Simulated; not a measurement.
**Is this Ga3B2As stable against decomposition?**

Theory: DFT PBE, scalar-relativistic, plane waves, PAW. Settings: cutoff 420 eV, Γ-centred meshes spaced at most about 0.3 Å⁻¹, and about 0.25 Å⁻¹ or finer for metals (2π included), Gaussian smearing. No spin polarisation.

Energies over the elements count from the elements' standard structures at the same level, with no fitted energy shifts.

Temperature and zero-point effects are left out. The reference form of As is held partly by dispersion forces, which this level lacks.

The competitors are the elements and 4 reference phases of this chemical system (from databases or known types: B6As, BAs, Ga3As, GaAs), relaxed at the same level; other known phases may be missing.

The candidate was reached from: LaNi2Rh3 type (P6/mmm).

```cif
data_structure
_symmetry_space_group_name_H-M 'P6/mmm'
_symmetry_Int_Tables_number 191
_cell_length_a 6.2879
_cell_length_b 6.2879
_cell_length_c 2.7237
_cell_angle_alpha 90.000
_cell_angle_beta 90.000
_cell_angle_gamma 120.000
_cell_volume 93.26
loop_
_atom_site_label
_atom_site_type_symbol
_atom_site_symmetry_multiplicity
_atom_site_Wyckoff_symbol
_atom_site_fract_x
_atom_site_fract_y
_atom_site_fract_z
_atom_site_occupancy
Ga1 Ga 3 g 0.50000 0.50000 0.50000 1
B1 B 2 c 0.66667 0.33333 0.00000 1
As1 As 1 a 0.00000 0.00000 0.00000 1
```

Task: Into what would it decompose?

Result: Its formation energy is 0.721 eV/atom. The lowest competing mixture at this composition is this:

```csv
phase,space group,source,share of atoms,ΔE_f (eV/atom)
Ga,-,element,0.3889,-0.0013
B6As,R-3m (No. 166),Materials Project,0.3889,-0.174
GaAs,F-43m (No. 216),COD,0.2222,-0.352
```

The lowest database cell of Ga (-0.0013) lies slightly below the reference, hence the non-zero entry.

The mixture lies at -0.146 eV/atom, and the candidate lies 0.87 eV/atom above it. The candidate matches no cell in the subsets of the Crystallography Open Database and the Materials Project at hand. The margin is far too high for a likely synthesis.
